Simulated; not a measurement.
**A decomposition energy, worked out: Na3Te4**

Computed with DFT PBE, scalar-relativistic, plane waves, PAW. All cells share a 420 eV cutoff and Γ-centred k meshes spaced at most about 0.3 Å⁻¹ (about 0.25 or finer for metals, 2π included). No spin polarisation.

Energies over the elements count from the elements' standard structures at the same level, with no fitted energy shifts.

All energies are static (0 K, no zero-point motion). These runs have no spin–orbit coupling, which can matter for Te. In Na3Te4 P4/mmm an odd number of electrons in the primitive cell allows no gap without spin; a larger cell or a magnetic state could open one. The reference form of Te is held partly by dispersion forces, which this level lacks.

A trial structure of Na3Te4 (reached from: Na between sheets of the Se type, stage 1; relaxed: space group P4/mmm (No. 123), a = 6.670 Å, c = 4.722 Å) has a formation energy of -0.546 eV/atom. At its composition the lowest mixture among the elements and 2 reference phases computed alike (others may be missing) consists of these:

```
        phase             source  ΔE_f (eV/atom)
Na2Te (Fm-3m)                COD          -0.940
NaTe3 (P-3c1)  Materials Project          -0.389
```

Task: Write the balanced decomposition and find its energy per atom, per formula unit and per mole of formula units.

Result: Balancing Na and Te gives Na3Te4 → Na2Te + NaTe3. The left side holds 7 atoms, and the products take 3/7 (Na2Te) and 4/7 (NaTe3) of them. The mixture therefore lies at 3/7 × (-0.940) + 4/7 × (-0.389) = -0.625 eV/atom. The reaction energy is -0.625 − (-0.546) = -0.079 eV/atom. Times 7 atoms that is -0.553 eV per Na3Te4, and times 96.485 it is -53 kJ per mole of Na3Te4. Decomposition is downhill, so the trial structure is unstable against this mixture.
